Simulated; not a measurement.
MgSe:
Space group P6₃mc (No. 186); a = b = 4.2203 Å, c = 6.7826 Å, α = β = 90.00°, γ = 120.00°

| atom | site | symmetry | x | y | z |
|---|---|---|---|---|---|
| Mg | 2b | 3m. | 0.6667 | 0.3333 | 0.4976 |
| Se | 2b | 3m. | 0.3333 | 0.6667 | 0.3774 |

Relaxed with PBEsol.

Give the optical modes at the zone centre with their infrared activity from DFPT, the unnamed program at the PBEsol level (PAW).

Transverse frequencies, without the LO–TO term; a row sums one degenerate level.

| ω (cm⁻¹) | degeneracy | IR ((D/Å)²/amu) | activity | symmetry |
|---|---|---|---|---|
| 54 | 2 | 0.00 | IR-inactive | E2 |
| 160 | 1 | 0.00 | IR-inactive | B1 |
| 260 | 1 | 9.54 | IR | A1 |
| 268 | 2 | 0.00 | IR-inactive | E2 |
| 273 | 2 | 17.50 | IR | E1 |
| 288 | 1 | 0.00 | IR-inactive | B1 |

How high does the top mode go among those that the LO–TO term moves?

335 cm⁻¹ for q along x, 335 cm⁻¹ for q along y, 328 cm⁻¹ for q along z.

Space group P6_3mc (wurtzite). The workflow started from a Materials Project entry (that database holds measured and hypothetical structures alike); the Crystallography Open Database copy checked does not list it. COD files the formula under space group No. 225, so this cell is another polymorph or a model. Its standing as an ambient phase is unchecked. Symmetry was held in the PBEsol relaxation; phonons on a q-mesh show no instability.

Potentials: the later of the program's two PAW sets.
